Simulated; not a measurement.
AgI:
```xyz
4
Lattice="4.6805 0.0000 0.0000 -2.3403 4.0534 0.0000 0.0000 0.0000 7.6463" Properties=species:S:1:pos:R:3 pbc="T T T"
I      0.0000     2.7023     0.0192
I      2.3403     1.3511     3.8424
Ag     0.0000     2.7023     4.7979
Ag     2.3403     1.3511     0.9748
```

Relaxed with HSE06. Special points in fractions of this cell's reciprocal vectors: Γ (0.000, 0.000, 0.000); M (0.500, 0.000, 0.000); K (0.333, 0.333, 0.000); A (0.000, 0.000, 0.500); L (0.500, 0.000, 0.500); H (0.333, 0.333, 0.500).

### Question
List the band energies nearest the valence-band maximum at these points for HSE06 in a plane-wave PAW code.

### Answer
In eV from the valence-band maximum; about four levels below and three above (degenerate sets whole), none deeper than 8.9 eV; points with the same levels are listed once.

```csv
k,below,above
Γ,-0.68 -0.68 -0.05 0.00 0.00,2.53 3.85 7.04 7.04
M,-2.19 -1.72 -1.00 -0.69,4.53 4.78 5.92
K,-2.58 -1.50 -1.50 -1.29,5.55 5.71 5.71
A,-0.35 -0.35 -0.35 -0.35,3.82 3.82 6.80 6.80
L,-1.20 -1.20 -1.19 -1.19,4.45 4.45 6.06 6.06
H,-1.92 -1.92 -1.08 -1.08,5.15 5.15 6.80 6.80
```

Space group P6_3mc (wurtzite). The HSE06 relaxation kept the symmetry of its start. No spin polarisation was allowed. The hybrid was solved on a coarse mesh, the path and, where they were found, the r²SCAN edge points; its band edges are the extreme levels among these. Scalar-relativistic: spin–orbit coupling is off unless named, which matters more the heavier the elements.

Potentials: the later of the program's two PAW sets.
